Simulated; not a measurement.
Total density of states per atom from the unnamed program at the PBEsol level (PAW), in 0.25 eV bins, energy from the Fermi level:

(E (eV), states/eV/atom): (-7.85, 0.31); (-7.60, 0.29); (-7.35, 0.22); (-7.10, 0.16); (-6.85, 0.13); (-6.60, 0.10); (-6.35, 0.08); (-6.10, 0.06); (-5.85, 0.08); (-5.60, 0.18); (-5.35, 0.23); (-5.10, 0.29); (-4.85, 0.33); (-4.60, 0.38); (-4.35, 0.43); (-4.10, 0.50); (-3.85, 0.62); (-3.60, 0.72); (-3.35, 0.70); (-3.10, 0.69); (-2.85, 0.69); (-2.60, 0.66); (-2.35, 0.68); (-2.10, 0.67); (-1.85, 0.64); (-1.60, 0.63); (-1.35, 0.58); (-1.10, 0.54); (-0.85, 0.54); (-0.60, 0.50); (-0.35, 0.50); (-0.10, 0.48); (0.15, 0.49); (0.40, 0.48); (0.65, 0.49); (0.90, 0.48); (1.15, 0.48); (1.40, 0.47); (1.65, 0.49); (1.90, 0.48); (2.15, 0.53); (2.40, 0.60); (2.65, 0.64); (2.90, 0.65); (3.15, 0.72); (3.40, 0.77); (3.65, 0.79); (3.90, 0.78); (4.15, 0.79); (4.40, 0.86); (4.65, 0.79)

Problem. Which compound is it?
A. LiF, rock salt
B. Sb, simple cubic
C. Ni, fcc (Cu type)
D. CdTe, zinc blende

Solution. B, Sb, simple cubic. Within 0.5 eV of the Fermi level: Sb 5p 86 %, Sb 5s 11 %. Projections are on Löwdin-orthogonalised atomic valence shells; empty p or d shells of many metals are not among them.

Space group Pm-3m (simple cubic). The workflow started from a Materials Project entry (that database holds measured and hypothetical structures alike); the Crystallography Open Database files this formula in space group No. 221, but the cells were not matched. It is not the phase usual at ambient conditions (space group No. 166). Symmetry was held in the PBEsol relaxation; whether a distortion lowers the energy is not shown. Scalar-relativistic: spin–orbit coupling is off unless named, which matters more the heavier the elements.

Potentials: the earlier of the program's two PAW sets. The files were generated under PBE; for other functionals the program regenerates the frozen cores, and for LDA and PBEsol the local potential too.
